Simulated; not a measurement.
Given:

CdSe:
```yaml
crystal:
  lattice:
    - [0.00000, 3.04090, 3.04090]
    - [3.04090, 0.00000, 3.04090]
    - [3.04090, 3.04090, 0.00000]
  atoms:
    - { symbol: Se, position: [0.75000, 0.75000, 0.75000] }
    - { symbol: Cd, position: [0.00000, 0.00000, 0.00000] }
```

This is the PBEsol-relaxed structure.

Problem. All from PBEsol (plane waves, PAW), unless another level is named. Give the electronic dielectric constant ε∞ (DFPT).

Solution. 8.25.

Problem. Next, the Born charges (a third of the trace)?

Solution. Se -2.24, Cd +2.24 e.

Space group F-43m (zinc blende). Symmetry was held in the PBEsol relaxation. Spin–orbit coupling is left out wherever it is not named.

Potentials: the later of the program's two PAW sets.
